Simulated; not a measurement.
Total density of states per atom from PBE (plane waves, PAW), in 0.25 eV bins, energy from the Fermi level:

```csv
E (eV),states/eV/atom
-7.85,0.15
-7.60,0.16
-7.35,0.18
-7.10,0.19
-6.85,0.22
-6.60,0.22
-6.35,0.21
-6.10,0.22
-5.85,0.25
-5.60,0.26
-5.35,0.26
-5.10,0.26
-4.85,0.30
-4.60,0.34
-4.35,0.34
-4.10,0.38
-3.85,0.57
-3.60,0.75
-3.35,0.72
-3.10,0.56
-2.85,0.75
-2.60,1.38
-2.35,1.50
-2.10,1.31
-1.85,1.36
-1.60,1.26
-1.35,1.30
-1.10,1.31
-0.85,2.00
-0.60,1.78
-0.35,1.56
-0.10,1.07
0.15,0.96
0.40,0.56
0.65,0.53
0.90,0.45
1.15,0.40
1.40,0.35
1.65,0.35
1.90,0.31
2.15,0.28
2.40,0.24
2.65,0.24
2.90,0.32
3.15,0.44
3.40,0.38
3.65,0.28
3.90,0.25
4.15,0.27
4.40,0.32
4.65,0.40
```

Which compound is it?
(A) SiBi2O5, Cmcm (Pearson symbol oS32)
(B) AlPd, Cmcm (Al on 4c, Pd on 4c)
(C) AlCo, Cmcm (Al on 4c, Co on 4c)
(D) AlN, rock salt

C, AlCo, Cmcm (Al on 4c, Co on 4c). Within 0.5 eV of the Fermi level: Co 3d 82 %, Al 3p 12 %. Projections are on Löwdin-orthogonalised atomic valence shells; empty p or d shells of many metals are not among them.

The start of the workflow was typed in or built on a structure type; neither database checked (COD, Materials Project) lists it. Its standing as an ambient phase is unchecked. The cell was relaxed with PBE under the symmetry of its start; its stability against distortions is not shown here. Spin order of the final state: ferromagnetic, the only order run, not a proven ground state.

Potentials: the earlier of the program's two PAW sets.
